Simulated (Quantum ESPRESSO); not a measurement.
Quadrupole interaction in MoSeS

```
CELL_PARAMETERS angstrom
      3.25251     0.00000     0.00000
     -1.62625     2.81676     0.00000
      0.00000     0.00000    13.61727
ATOMIC_POSITIONS crystal
  Mo 0.00000 0.00000 0.25915
  Mo 0.00000 0.00000 0.74085
  Se 0.66667 0.33333 0.86489
  Se 0.33333 0.66667 0.13511
  S  0.33333 0.66667 0.37059
  S  0.66667 0.33333 0.62941
```
The geometry is a computed Materials Project entry, not a measured one. It is MoSeS in P-3m1; whether this form has been observed was not checked. Stability against distortions was not tested. Forces on the atoms reach 0.23 eV/Å at this level. The layers lie 3.7 Å apart; this gap hangs on dispersion, and neither it nor the stacking was checked against the measured crystal. The run has no spin polarisation.

Convention: |Vzz| is the largest principal value, η_Q = (Vxx − Vyy)/Vzz, |C_Q| = |eQVzz/h|. Cores are frozen. Against all-electron runs on small test molecules, this scheme's |Vzz| missed by +6 % on Mo, −3 % on S. Se had no test against all-electron runs.

Quadrupole moments taken as inputs (sizes, barn, from the tables of PySCF and pymatgen): ⁹⁵Mo 0.022, ³³S 0.0678.

**Question.** What do the calculations give at each independent site (field gradients by a PBE PAW density (pw.x of a modified build of Quantum ESPRESSO, JTH datasets) with the all-electron reconstruction of Petrilli and co-workers, 20 Ha, k-mesh 8×8×2 through Γ)?

**Answer.** 
```csv
site,site symmetry,Vzz (10²¹ V/m²),η_Q,∣C_Q∣ (MHz)
"Mo (atoms 1, 2)",3m,-8.39,0.00,4.46 (⁹⁵Mo)
"Se (atoms 3, 4)",3m,-10.51,0.00,–
"S (atoms 5, 6)",3m,-5.64,0.00,9.25 (³³S)
```
